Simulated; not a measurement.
# PPb2, settings compared

Launch command:

```bash
dft run input.yaml --threads 1 --pin off --max-ram 2560MiB --backend cpu --events-out ev --progress --plain --runs-dir out
```

The input file (plane waves):

```yaml
crystal:
  lattice:
    - [4.070508, 0.0, 0.0]
    - [0.918953, 6.36137, 0.0]
    - [1.864449, 0.819303, 6.386107]
  atoms:
    - { symbol: P, position: [0.607, 0.1395, 0.9628] }
    - { symbol: P, position: [0.393, 0.8605, 0.0372] }
    - { symbol: Pb, position: [0.44239, 0.22834, 0.66245] }
    - { symbol: Pb, position: [0.55761, 0.77166, 0.33755] }
    - { symbol: Pb, position: [0.18239, 0.3085, 0.19424] }
    - { symbol: Pb, position: [0.81761, 0.6915, 0.80576] }
kpoints:
  mp_grid: { grid: [5, 3, 3], shift: [0.5, 0.5, 0.5] }
magnetization:
  spin_polarized: false
scf:
  occupations: { method: fermi_dirac, width: 0.0253 }
hamiltonian:
  pseudopotentials: { kind: paw }
  xc: r2scan
basis:
  ecutwfc: 500
output:
  forces: true
  stress: true
  eigenvalues: true
  write_density: true
  write_potential: true
  elf: true
  volumetric_format: npy
```

Origin of the cell: a known structure type with other elements, at an estimated volume, so it need not be a known compound.

Output of this run (shortened):

```
Pseudopotentials: kind: paw
Pseudopotential: P, paw, valence charge 5, recommended cutoff 500 eV (meta_gga), P.paw
Pseudopotential: Pb, paw, valence charge 14, recommended cutoff 500 eV (meta_gga), Pb.paw
Functional definition: r2SCAN
  exchange = r2scan_x(k0 = k0, k1 = k1, a1 = a1)
  correlation = r2scan_c
Crystal: 6 atoms, lattice volume = 165.362 Å³
Basis set: ecut = 500 eV, 4219 PW (Γ), exchange–correlation on 120×192×200 points (64 copies of the dense FFT grid, shifted against one another)
Bands: 40, of which v1, the nominal top of the filled ones, is band 33 counted from 1 (32 counted from 0)
Symmetry: 2 space group operations
Space group: P-1 (ITA 2), of the structure as read, at distance tolerance 5.5e-5 Å
[… 7 lines left out …]
Initial density: superposition of atomic densities (neutral atoms: chi_scale 0, normalization atom), corrected by the library's trained network
Functional: x = r2scan, c = r2scan; τ floored in thin density (d = 2e-4 eV/Å³)
SCF iter   1: F=—  HF=-49196.041475 eV  Δρ=7.11e-3  dr2=1.02e-1  dr2_τ=7.99e-2  defer=3
SCF iter   2: F=—  HF=-49196.081078 eV  Δρ=3.07e-3  dr2=1.19e-2  dr2_τ=6.58e-4  defer=30
SCF iter   3: F=—  HF=-49196.083325 eV  Δρ=1.15e-3  dr2=2.26e-3  dr2_τ=4.68e-5  defer=30
SCF iter   4: F=—  HF=-49196.084409 eV  Δρ=3.22e-4  dr2=2.36e-4  dr2_τ=7.21e-6  defer=30
SCF iter   5: F=—  HF=-49196.084573 eV  Δρ=7.81e-5  dr2=1.09e-5  dr2_τ=3.18e-7  defer=30
SCF iter   6: F=—  HF=-49196.084653 eV  Δρ=2.07e-5  dr2=9.61e-7  dr2_τ=4.35e-8  defer=30
SCF iter   7: F=—  HF=-49196.084653 eV  Δρ=7.04e-6  dr2=1.23e-7  dr2_τ=2.96e-9
SCF iter   8: F=-49196.084653 eV  HF=-49196.084653 eV  Δρ=2.15e-6  dr2=1.33e-8  dr2_τ=5.88e-10
SCF 1 converged in 8 iterations: F = -49196.084653 eV  dr2 = 1.33e-8
SCF converged after 8 iterations
Free energy (F): -49196.084653 eV
Harris-Foulkes:  -49196.084653 eV  (|F-HF|=3.65e-9)
Internal energy: -49196.081499 eV  (E = F + TS)
E sigma→0 (E₀):  -49196.083076 eV
Entropy (-TS):   -0.003155 eV (-0.526 meV/atom)
Fermi energy:    9.711486 eV
--- Per-component energies (eV) ---
  E_band       = -246.082438
  E_kinetic    = 1316.393038
  E_local      = -4790.654819  (includes V_loc(G=0)·N_el)
  E_nonlocal   = 1472.727078
  E_hartree    = 1910.315559
  E_xc         = -954.195234
  E_vxc        = -717.626391  (∫ρ·V_xc dr)
  E_paw        = -42891.291787  (= ΣΔE_a)
  E_vpaw       = -1396.691249  (= ΣTr[D̂ρ^β])
  E_aug_tail   = 0.000078  (compensation charges beyond the density's cutoff)
  E_vtau       = 49.135267  (kinetic-family band-sum trace: ∫τ·v_τ [+ j·A + Jᵃ·Aᵃ] dr)
  E_ewald      = -5263.055736
  E_core_change = 3.680325  (= ΣΔE_core)
  E_smearing   = -0.003155  (= −TS)
  Σ components = -49196.084653   (vs F -49196.084653, Δ=0.00e0)
--- Forces (eV/Å), atoms counted from 1 ---
  atom   1  P      6.408536    -1.081682     0.165591
  atom   2  P     -6.408536     1.081682    -0.165591
  atom   3  Pb    -2.626861     1.292201    -5.059549
  atom   4  Pb     2.626861    -1.292201     5.059549
  atom   5  Pb    -2.895169     3.557612     3.930127
  atom   6  Pb     2.895169    -3.557612    -3.930127
  max |Σ_I F_I| component: 0.00e0 eV/Å
--- Stress (GPa, compression-positive) ---
       11.001099      -7.083466       1.459813
       -7.083467      13.675753       3.947075
        1.459813       3.947075      28.371609
  P = ⅓ Tr σ = 17.6828 GPa (176.828 kbar)
```

The same input was run again with these changes:

1. `kpoints.mp_grid.grid` [5, 3, 3] → [2, 2, 2]; `scf.convergence.dr2_threshold` default → 1.0e-11
2. `scf.convergence.dr2_threshold` default → 1.0e-08; `hamiltonian.dispersion` default → d4
3. `scf.mixing.preconditioner` default → ldos
4. `scf.mixing` default → { algorithm: anderson, beta: 0.005, ndim: 1 }; `scf.max_iter` default → 60

```csv
run,end,SCF iterations,P (GPa),max force component (eV/Å),moment (μB),ΔE(σ→0) (meV/atom)
base,converged,8,17.68,6.409,–,0
1,converged,12,17.68,5.973,–,16.73
2,converged,9,17.09,6.400,–,–
3,converged,8,17.68,6.409,–,0.00
4,converged,37,17.68,6.409,–,0.00
```

Energies are compared only where functional, datasets, charge and starting cell are the same.

Not properties of the system: run 1 (too coarse or loose: `kpoints.mp_grid.grid` = [2, 2, 2]).

Caveats of the base run: no spin-orbit coupling, though heavy elements are present; the given cell is far from equilibrium, with atoms too close or a volume far off; the k mesh is coarse if the cell is a metal.

The base run took 21 s on 1 thread of Intel(R) Xeon(R) Platinum 8488C (Sapphire Rapids) (shared host), peak memory 0.86 GiB, from the program's own first density.
